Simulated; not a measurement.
Ge₃N₄:
```
CELL_PARAMETERS angstrom
      8.04336     0.00000     0.00000
     -4.02168     6.96575     0.00000
      0.00000     0.00000     3.08024
ATOMIC_POSITIONS crystal
  Ge 0.82872 0.23500 0.75000
  Ge 0.17128 0.76500 0.25000
  Ge 0.59371 0.82872 0.25000
  Ge 0.40629 0.17128 0.75000
  Ge 0.76500 0.59371 0.75000
  Ge 0.23500 0.40629 0.25000
  N  0.66667 0.33333 0.75000
  N  0.33333 0.66667 0.25000
  N  0.66940 0.97225 0.75000
  N  0.33060 0.02775 0.25000
  N  0.69716 0.66940 0.25000
  N  0.30284 0.33060 0.75000
  N  0.02775 0.69716 0.75000
  N  0.97225 0.30284 0.25000
```

Relaxed with r²SCAN.

Task: Give the Bader charges and basin volumes of the independent atoms, r²SCAN (plane waves, PAW).

Result: 

```
atom  Bader charge (e)  Bader volume (Å³)
----  ----------------  -----------------
Ge1              +2.20                8.5
N7               -1.64               13.7
N9               -1.66               15.5
```

Space group P6_3/m. Symmetry was held in the r²SCAN relaxation.

Potentials: the later of the program's two PAW sets.
